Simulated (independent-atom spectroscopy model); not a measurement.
**X-ray reflectivity of CdTe / Nb₂O₅ / InP**

Simulated: specular X-ray reflectivity by Parratt recursion with Névot-Croce roughness and Henke factors; no beam divergence or background; θ is the grazing angle of incidence, not 2θ. Photon energy 8047.8 eV; layers from the top.

```
layer  density (g/cm³)  thickness (nm)  roughness of its top (nm)
 CdTe             5.54            42.1                       0.23
Nb₂O₅             4.59             1.6                        0.1
  InP             4.81       substrate                       0.34
```

```csv
θ (°),log₁₀ R
0.07,-0.02
0.09,-0.03
0.11,-0.04
0.13,-0.05
0.15,-0.05
0.17,-0.06
0.19,-0.08
0.21,-0.09
0.23,-0.11
0.25,-0.13
0.27,-0.17
0.29,-0.23
0.31,-0.38
0.33,-0.64
0.35,-0.85
0.37,-1.06
0.39,-1.22
0.41,-1.32
0.43,-1.47
0.45,-1.62
0.47,-1.69
0.49,-1.75
0.51,-1.87
0.53,-2.00
0.55,-2.05
0.57,-2.07
0.59,-2.16
0.61,-2.28
0.63,-2.36
0.65,-2.36
0.67,-2.39
0.69,-2.49
0.71,-2.61
0.73,-2.64
0.75,-2.63
0.77,-2.67
0.79,-2.78
0.81,-2.88
0.83,-2.89
0.85,-2.86
0.87,-2.90
0.89,-3.02
0.91,-3.12
0.93,-3.10
0.95,-3.06
0.97,-3.11
0.99,-3.23
1.01,-3.33
1.03,-3.29
1.05,-3.25
1.07,-3.29
1.09,-3.42
1.11,-3.52
1.13,-3.47
1.15,-3.41
1.17,-3.46
1.19,-3.59
1.21,-3.69
1.23,-3.64
1.25,-3.57
```

The reflectivity stays below one half from 0.31° on. Away from its ends the grid shows 5 minima deeper than 0.02 in log₁₀ R, and log₁₀ R is -3.6 at 1.25°.
